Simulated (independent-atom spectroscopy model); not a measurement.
Calculated thin-foil intensities (RBEB ionisation, xraylib yields and rates) for an ideal detector. Only a fixed set of main lines is modelled (Kα, Kβ; from Sc Lℓ, Lη, Lα, Lβ1-4,6,15, Lγ1-3; from Gd Mα and Mβ, which are rough), and Siegbahn partners within 80 eV are merged at their weighted mean. Lines under 0.5 % are left out. Conditions: 120 keV beam, spectrum up to 40 keV.

**Question.** Every element of the compound shows at least one peak. Which elements are present, and in what ratio?

```
energy (keV)  relative intensity
       0.183                29.8
       0.277                19.3
       2.377                 3.7
       2.519                 1.1
       2.696               100.0
       2.834                36.3
       2.906                 8.4
       2.923                0.69
       3.001                 6.7
       3.144                 2.5
       3.364                 1.4
       4.453                 1.7
       4.929                0.52
       5.031                43.0
       5.489                18.9
       5.497                 2.8
       5.593                 4.3
       5.851                 7.0
       6.327                 3.2
       6.610                 1.7
      20.074                10.6
      20.216                20.1
      22.715                 5.4
      23.172                0.89
      35.550                 1.8
      36.026                 3.3
```

In this model the signal per atom, relative to the largest, is 0.298 for the peak at 0.183, 0.385 for the peak at 0.277, 1.00 for the peak at 2.696, 0.860 for the peak at 5.031.

**Answer.** PrB₂Rh₂C. Assignments: 0.183 B Kα1,2, 0.277 C Kα1,2, 2.377 Rh Lℓ, 2.519 Rh Lη, 2.696 Rh Lα1,2, 2.834 Rh Lβ1, 2.906 Rh Lβ3,4, 2.923 Rh Lβ6, 3.001 Rh Lβ2,15, 3.144 Rh Lγ1, 3.364 Rh Lγ2,3, 4.453 Pr Lℓ, 4.929 Pr Lη, 5.031 Pr Lα1,2, 5.489 Pr Lβ1, 5.497 Pr Lβ4, 5.593 Pr Lβ3, 5.851 Pr Lβ2,15, 6.327 Pr Lγ1, 6.610 Pr Lγ2,3, 20.074 Rh Kα2, 20.216 Rh Kα1, 22.715 Rh Kβ1,3, 23.172 Rh Kβ2, 35.550 Pr Kα2, 36.026 Pr Kα1. Intensity over signal per atom gives B 29.8/0.298 ≈ 100, C 19.3/0.385 ≈ 50, Rh 100.0/1.00 ≈ 100, Pr 43.0/0.860 ≈ 50, in the ratio 2 : 1 : 2 : 1.
